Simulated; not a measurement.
A starting guess for VGe:

```
CELL_PARAMETERS angstrom
      3.37892     0.00000     0.00000
     -1.68946     2.92623     0.00000
      0.00000     0.00000     3.29766
ATOMIC_POSITIONS crystal
  V  0.00000 0.00000 0.00000
  Ge 0.66667 0.33333 0.50000
```
Starting moments (μB, in the order of the atoms V Ge): 2.0 0.0.

Q: What pressure does DFT-PBE with PAW potentials find here?

A: -2.9 GPa.

Q: Cell and atoms are relaxed under the start's symmetry. What changes?

A: The volume shrinks by 10.7 % and the energy changes by -212 meV/atom; space group P-6m2. Structure at the end of this first relaxation, on a coarse k-mesh:
```
CELL_PARAMETERS angstrom
      2.91848     0.00000     0.00000
     -1.45924     2.52748     0.00000
      0.00000     0.00000     3.94909
ATOMIC_POSITIONS crystal
  V  0.00000 0.00000 0.00000
  Ge 0.66667 0.33333 0.50000
```

A made-up cell: these elements were put on the sites of a structure type; neither database checked (COD, Materials Project) lists it. Its standing as an ambient phase is unchecked. The cell was relaxed with PBE under the symmetry of its start; whether a distortion lowers the energy is not shown. The workflow began spin-polarised and lost its moments.

Potentials: the later of the program's two PAW sets.
